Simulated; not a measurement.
The relaxed structure here is a generated cell of GaSb: the first start was made by placing the elements on the sites of a structure type, and the end was not matched to a known phase here, so it may be hypothetical. Known forms of GaSb include space group No. 216.

A relaxed structure of GaSb. Space group P-6m2 (No. 187), AFLOW prototype AB_hP2_187_d_a (B_h, as in WC). These are PBEsol (plane waves to 420 eV, PAW, scalar-relativistic) values and carry that method's errors.

Space group P-6m2 (No. 187); a = b = 3.959 Å, c = 3.532 Å, α = β = 90.00°, γ = 120.00°

```json
[
 {"atom": "Ga", "site": "1a", "symmetry": "-6m2", "x": "0.0000", "y": "0.0000", "z": "0.0000"},
 {"atom": "Sb", "site": "1d", "symmetry": "-6m2", "x": "0.3333", "y": "0.6667", "z": "0.5000"}
]
```

* **Volume per atom**: 23.97 Å³
* **Band gap**: no gap (metallic)
* **Density of states at the Fermi level**: about 0.56 states/eV/atom (0.05 eV Fermi–Dirac broadening, 14×14×13 k-mesh)
* **Shortest distances**: Ga–Sb 2.89 Å; Sb–Sb 3.53 Å; Ga–Ga 3.53 Å
* **k-mesh**: 14×14×13

Band energies at high-symmetry points (eV from the Fermi level; labels of this space group; no spin-orbit coupling), from −5 eV up to 3.5 eV:

```
point                       energies
-----  -----------------------------
Γ            -0.88 -0.27 -0.19 -0.19
M                    -2.08 0.25 1.79
K                         -4.52 2.33
A                     1.79 1.79 3.46
L              -4.17 -3.66 0.48 2.23
H      -4.44 -4.32 -3.93 -1.87 -0.41
```

No spin polarisation in the result.

The run could not lose the symmetry of its start; a randomly shaken copy of 4 atoms returns to this structure.

All atoms sit on sites fixed by symmetry, so only the cell could relax.
